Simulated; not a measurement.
TaW:
```
TaW
1.0
    0.00000     2.65657     2.65657
    2.65657     0.00000     2.65657
    2.65657     2.65657     0.00000
Ta W
1 1
Direct
  0.00000   0.00000   0.00000
  0.50000   0.50000   0.50000
```

Relaxed with PBEsol. Special points in fractions of this cell's reciprocal vectors: Γ (0.000, 0.000, 0.000); X (0.500, 0.000, 0.500); U (0.625, 0.250, 0.625); K (0.375, 0.375, 0.750); L (0.500, 0.500, 0.500); W (0.500, 0.250, 0.750).

Task: List the band energies nearest the Fermi level at these points for the unnamed program at the PBEsol level (PAW).

Result: In eV from the Fermi level; about four levels below and three above (degenerate sets whole), none deeper than 8.9 eV; points with the same levels are listed once.

```tsv
k	below	above
Γ	-3.53 -3.53 -3.20 -3.20 -3.20	5.76 5.76 5.76
X	-4.42 -2.53 -2.13 -0.24	1.45 1.45 2.94 2.94
U	-3.20 -2.58 -1.88 -1.61	0.57 2.64 2.97
L	-0.68 -0.68 -0.06 -0.06	1.08 1.08 1.89
W	-3.22 -3.22 -3.03 -2.98 -0.20	0.36 1.56 2.80
```

Space group Fm-3m (rock salt). The start of the workflow was typed in or built on a structure type; neither database checked (COD, Materials Project) lists it. Its standing as an ambient phase is unchecked. The PBEsol relaxation kept the symmetry of its start. At this level the phase is mechanically unstable. No spin polarisation was allowed. Its formation energy is positive at this level, so the cell may be metastable or incomplete. Scalar-relativistic: spin–orbit coupling is off unless named, which matters more the heavier the elements.

Potentials: the earlier of the program's two PAW sets. The files were generated under PBE; for other functionals the program regenerates the frozen cores, and for LDA and PBEsol the local potential too.
